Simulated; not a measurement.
# Relaxation of Al$_{2}$Si

Computed with an electronic-structure code, DFT r2SCAN, scalar-relativistic, plane waves, PAW. Run with 500 eV cutoff, 10×10×10 k-mesh, Gaussian smearing of 0.10 eV, no spin polarisation.

What was changed in Al2Ru: Ru → Si on all its sites, cell and atoms relaxed.

Command:

```bash
dft run input.yaml --threads 1 --pin off --max-ram 2560MiB --backend cpu --events-out ev --progress --plain --runs-dir out
```

Input:

```yaml
crystal:
  lattice:
    - [0.0, 4.1018998015, 4.625442664]
    - [2.4259825013, 0.0, 4.625442664]
    - [2.4259825013, 4.1018998015, 0.0]
  atoms:
    - { symbol: Al, position: [0.0796451762, 0.4203548238, 0.0796451762] }
    - { symbol: Al, position: [0.4203548238, 0.0796451762, 0.4203548238] }
    - { symbol: Al, position: [0.1703548238, 0.8296451762, 0.1703548238] }
    - { symbol: Al, position: [0.8296451762, 0.1703548238, 0.8296451762] }
    - { symbol: Si, position: [0.75, 0.75, 0.75] }
    - { symbol: Si, position: [0.5, 0.5, 0.5] }
basis:
  ecutwfc: 500
kpoints:
  mp_grid: { grid: [10, 10, 10] }
hamiltonian:
  xc: r2scan
scf:
  occupations: { method: gaussian, width: 0.1 }
output:
  forces: true
  stress: true
  eigenvalues: true
relax:
  adjacent_minimum: "off"
  f_tol: 0.01
  max_steps: 60
  cell: { stress_tol: 0.1 }
```

F is the free energy. Steps run on the plane waves of an earlier cell, but the last one, and at times one on the way, on a freshly chosen basis, so a repeated geometry can differ a little in energy.

Steps:

```tsv
step	F − F(1) (eV)	largest force component (eV/Å)	V (Å³/atom)	P (GPa)
1	0.0000	0.012	15.343	0.03
2	-0.0008	0.003	15.343	0.03
3	0.0004	0.025	15.343	0.08
4	-0.0018	0.001	15.361	-0.06
5	-0.0020	0.004	15.345	0.04
6	-0.0020	0.004	15.345	0.04
```

Relaxed structure:

```yaml
crystal:
  lattice:
    - [0.00000, 4.06423, 4.63698]
    - [2.44268, 0.00000, 4.63698]
    - [2.44268, 4.06423, 0.00000]
  atoms:
    - { symbol: Al, position: [0.07964, 0.42036, 0.07964] }
    - { symbol: Al, position: [0.42036, 0.07964, 0.42036] }
    - { symbol: Al, position: [0.17036, 0.82964, 0.17036] }
    - { symbol: Al, position: [0.82964, 0.17036, 0.82964] }
    - { symbol: Si, position: [0.75000, 0.75000, 0.75000] }
    - { symbol: Si, position: [0.50000, 0.50000, 0.50000] }
```

It takes space group Fddd (No. 70, orthorhombic). The conventional cell has a = 4.885 Å, b = 8.128 Å, c = 9.274 Å, α = 90.00°, β = 90.00°, γ = 90.00°. Al (site symmetry 2) is surrounded by 5 Si at 2.68 to 2.81 Å and 5 Al at 2.72 to 2.77 Å. Around Si (site symmetry 222) lie 10 Al at 2.68 to 2.81 Å.

The run converged. Time: 95 s on 1 thread of Intel(R) Xeon(R) 6975P-C (Granite Rapids), with other jobs on the host, peak memory 0.93 GiB.